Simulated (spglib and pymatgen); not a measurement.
```yaml
crystal:
  lattice:
    - [5.40279, 0.00000, 0.00000]
    - [0.00000, 5.40279, 0.00000]
    - [0.00000, 0.00000, 5.40279]
  atoms:
    - { symbol: Cs, position: [0.00000, 0.00000, 0.00000] }
    - { symbol: Hg, position: [0.50000, 0.50000, 0.50000] }
    - { symbol: Cl, position: [0.00000, 0.50000, 0.50000] }
    - { symbol: Cl, position: [0.50000, 0.00000, 0.50000] }
    - { symbol: Cl, position: [0.50000, 0.50000, 0.00000] }
```

Q: Give the reciprocal lattice vectors (with 2π) and the volume of the Brillouin zone.

A: rows in 1/Å:
```
1.1630  0.0000  0.0000
0.0000  1.1630  0.0000
0.0000  0.0000  1.1630
```

Zone volume 1.573 Å⁻³.

Q: How many irreducible k-points remain of a Γ-centred 4×4×4 mesh, with time reversal?

A: 10 of 64.

Q: Give a standard band path and its points in this reciprocal basis.

A: One answer among several that fit: the path of Hinuma et al. (seekpath, lattice type cP2): Γ–X, X–M, M–Γ, Γ–R, R–X, R–M.

```
point      k1      k2      k3
-----  ------  ------  ------
Γ      0.0000  0.0000  0.0000
X      0.0000  0.5000  0.0000
M      0.5000  0.5000  0.0000
R      0.5000  0.5000  0.5000
```

Coordinates from mp-570591 of the Materials Project (computed, not measured). (spglib and pymatgen; tolerance 0.01 Å.)
